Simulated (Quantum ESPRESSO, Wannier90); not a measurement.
TiS₂ monolayer, plane waves to Wannier functions

Cell from Materials Project (mp-2156), symmetrised, no further relaxation. Level: PBEsol, no spin polarisation, no spin-orbit coupling; pw.x of Quantum ESPRESSO at 68 Ry with PseudoDojo potentials, 12×12×1 k-points, Wannier90. Density: 12×12×1 mesh, cold smearing 0.01 Ry. The layer is cut from the bulk entry, unrelaxed, and repeats every 16.8 Å along c. The gap is small at this level and was sampled on the meshes and a path alone.

```
begin unit_cell_cart
ang
    3.4257400577    0.0000000000    0.0000000000
   -1.7128700288    2.9667779167    0.0000000000
    0.0000000000    0.0000000000   16.8047019512
end unit_cell_cart
mp_grid = 12 12 1
```

Q: Which shells of neighbouring k-points and which b-vectors and weights does Wannier90 pick for this cell and mesh?

A: 
```
 *---------------------------------- K-MESH ----------------------------------*
 +----------------------------------------------------------------------------+
 |                    Distance to Nearest-Neighbour Shells                    |
 |                    ------------------------------------                    |
 |          Shell             Distance (Ang^-1)          Multiplicity         |
 |          -----             -----------------          ------------         |
 |             1                   0.176487                      6            |
 |             2                   0.305685                      6            |
 |             3                   0.352975                      6            |
 |             4                   0.373894                      2            |
 |             5                   0.413455                     12            |
 |             6                   0.466942                     12            |
 |             7                   0.482950                     12            |
 |             8                   0.514187                     12            |
       ... (lines left out)
 +----------------------------------------------------------------------------+
 | The b-vectors are chosen automatically                                     |
 | SVD found small singular value, Rejecting this shell and trying the next   |
 | The following shells are used:                       1,  4                 |
 +----------------------------------------------------------------------------+
 |                        Shell   # Nearest-Neighbours                        |
 |                        -----   --------------------                        |
 |                          1               6                                 |
 |                          2               2                                 |
 +----------------------------------------------------------------------------+
 | Completeness relation is fully satisfied [Eq. (B1), PRB 56, 12847 (1997)]  |
 +----------------------------------------------------------------------------+
 |                  b_k Vectors (Ang^-1) and Weights (Ang^2)                  |
 |                  ----------------------------------------                  |
 |            No.         b_k(x)      b_k(y)      b_k(z)        w_b           |
 |            ---        --------------------------------     --------        |
 |             1         0.000000    0.176487    0.000000    10.701671        |
 |             2         0.152843    0.088244    0.000000    10.701671        |
 |             3         0.000000   -0.176487    0.000000    10.701671        |
 |             4         0.152843   -0.088244    0.000000    10.701671        |
 |             5        -0.152843   -0.088244    0.000000    10.701671        |
 |             6        -0.152843    0.088244    0.000000    10.701671        |
 |             7         0.000000    0.000000    0.373894     3.576613        |
 |             8         0.000000    0.000000   -0.373894     3.576613        |
```
